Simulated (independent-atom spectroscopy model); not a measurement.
Calculated for a thin film: kinematic factor at the mean atomic weight, Rutherford cross section in the laboratory frame with L'Ecuyer screening, area = atoms × cross section. Energy loss, isotope splitting and nuclear resonances are left out, resolution is ideal, and atoms about as light as the ion give no peak. Conditions: 1 MeV ⁴He ions, scattering angle 150°.

Problem. Which composition gives this spectrum?

```tsv
energy (keV)	relative intensity
882	30.9
917	100.0
```

In this model the signal per atom, relative to the largest, is 0.515 for the peak at 882, 1.00 for the peak at 917.

A. YbSn
B. Yb₃Sn₅
C. YbSn₃
D. Yb₅Sn₃

Solution. D. Assignments: 882 Sn, 917 Yb. Intensity over signal per atom gives Sn 30.9/0.515 ≈ 60, Yb 100.0/1.00 ≈ 100, in the ratio 3 : 5.
